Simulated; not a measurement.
YbGe2 in space group P4/mmm (No. 123; Ge on 2f, Yb on 1b) at seven volumes, DFT-PBE with PAW potentials, shape and atoms relaxed at each. One row is withheld.

```json
[
 {"V (Å³/atom)": "21.352", "P (GPa)": "6.27"},
 {"V (Å³/atom)": "22.056", "P (GPa)": "3.83"},
 {"V (Å³/atom)": "22.760", "P (GPa)": "1.76"},
 {"V (Å³/atom)": "23.464", "P (GPa)": "0.00"},
 {"V (Å³/atom)": "24.168", "P (GPa)": "-1.49"},
 {"V (Å³/atom)": "24.872", "P (GPa)": "-2.76"},
 {"V (Å³/atom)": "25.576", "P (GPa)": "?"}
]
```

Question: Fit the shown pressures and predict the withheld one.

Answer: P = (3/2)B₀(x^(7/2) − x^(5/2))[1 + (3/4)(B′ − 4)(x − 1)] with x = (V₀/V)^(2/3). Least squares on the six rows gives V₀ = 23.465 Å³/atom, B₀ = 53.9 GPa, B′ = 4.42. At V = 25.576, x = 0.9442 and P = -3.84 GPa. The run itself gave -3.84 GPa.

The cell is a constructed one: a structure type filled with these elements; neither database checked (COD, Materials Project) lists it. Its standing as an ambient phase is unchecked. The PBE relaxation kept the symmetry of its start; whether a distortion lowers the energy is not shown. The workflow began spin-polarised and lost its moments. The 4f shell is in the valence. No Hubbard U is applied. Scalar-relativistic: spin–orbit coupling is off unless named, which matters more the heavier the elements.

Potentials: the later of the program's two PAW sets.
